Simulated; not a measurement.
ThSb₃ in the AuCu3-type structure

Method: PBE, scalar-relativistic; no spin polarisation; PAW, 420 eV, Γ-centred 8×8×8 mesh, 0.05 eV Gaussian smearing. The datasets are the program's generated set soft_2.

```cif
data_structure
_symmetry_space_group_name_H-M 'Pm-3m'
_symmetry_Int_Tables_number 221
_cell_length_a 4.7878
_cell_length_b 4.7878
_cell_length_c 4.7878
_cell_angle_alpha 90.000
_cell_angle_beta 90.000
_cell_angle_gamma 90.000
_cell_volume 109.75
loop_
_atom_site_label
_atom_site_type_symbol
_atom_site_symmetry_multiplicity
_atom_site_Wyckoff_symbol
_atom_site_fract_x
_atom_site_fract_y
_atom_site_fract_z
_atom_site_occupancy
Th1 Th 1 a 0.00000 0.00000 0.00000 1
Sb1 Sb 3 c 0.00000 0.50000 0.50000 1
```

This is a trial structure made by placing the elements on a prototype's sites, so it needn't be the stable form.

The cell above was scaled in volume, its shape and atoms being fixed by the lattice's symmetry. Energies are counted from the cell above.

```csv
V (Å³/atom),ΔE (meV/atom),P (GPa)
25.93,20.1,4.5
26.34,10.3,3.1
26.89,2.5,1.5
27.44,0.0,0.0
27.99,2.3,-1.4
28.54,9.1,-2.6
29.36,26.5,-4.2
30.18,51.5,-5.5
```

Q: What do the points give for the equilibrium volume, the bulk modulus and its pressure derivative (third-order Birch–Murnaghan)?

A: V0 = 27.44 Å³/atom, B0 = 71 GPa, B0′ = 4.1.

B0·V0 = 70.7 GPa × 27.44 Å³ = 12.10 eV/atom sets the scale: near the minimum ΔE ≈ ½ B0 V0 x², with x = V/V0 − 1, and a pressure of 0.7 GPa squeezes the volume by about 1 %. At the ends of the curve: x = −5.5 % predicts 18.3 meV/atom and the run gives 20.1; x = +10.0 % predicts 60.6 meV/atom and the run gives 51.5. The curve is steeper than the parabola on the compressed side and flatter on the expanded side: the bulk modulus rises with pressure.

Spin–orbit coupling, which matters for such heavy elements, is left out. The cell is a metal with an odd number of electrons, and spin polarisation wasn't tried.

Cost: 8 of the runs behind this (PBE single point; inputs of 4 atoms) took 16 to 79 s of wall time each (median 22 s), on 2 threads (processor not recorded). The program was a development build.
